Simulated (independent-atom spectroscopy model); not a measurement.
## X-ray reflectivity of Rh / V / MgO

Calculated: specular X-ray reflectivity by Parratt recursion with Névot-Croce roughness and Henke factors; no beam divergence or background; θ is the grazing angle of incidence, not 2θ. Photon energy 6930.3 eV; layers from the top.

| layer | density (g/cm³) | thickness (nm) | roughness of its top (nm) |
| --- | --- | --- | --- |
| Rh | 10.66 | 3.32 | 0.66 |
| V | 5.36 | 39.1 | 0.15 |
| MgO | 3.58 | substrate | 0.71 |

(θ (°), log₁₀ R): (0.080, -0.02), (0.110, -0.02), (0.140, -0.03), (0.170, -0.04), (0.200, -0.05), (0.230, -0.06), (0.260, -0.07), (0.290, -0.09), (0.320, -0.11), (0.350, -0.17), (0.380, -0.30), (0.410, -0.43), (0.440, -0.58), (0.470, -0.64), (0.500, -0.76), (0.530, -0.86), (0.560, -0.89), (0.590, -1.01), (0.620, -1.11), (0.650, -1.13), (0.680, -1.22), (0.710, -1.34), (0.740, -1.38), (0.770, -1.42), (0.800, -1.54), (0.830, -1.63), (0.860, -1.66), (0.890, -1.73), (0.920, -1.86), (0.950, -1.94), (0.980, -1.96), (1.010, -2.05), (1.040, -2.20), (1.070, -2.27), (1.100, -2.30), (1.130, -2.41), (1.160, -2.57), (1.190, -2.64), (1.220, -2.68), (1.250, -2.82)

The reflectivity stays below one half from 0.41° on. Away from its ends the grid shows no minima deeper than 0.02 in log₁₀ R, and log₁₀ R is -2.8 at 1.25°.
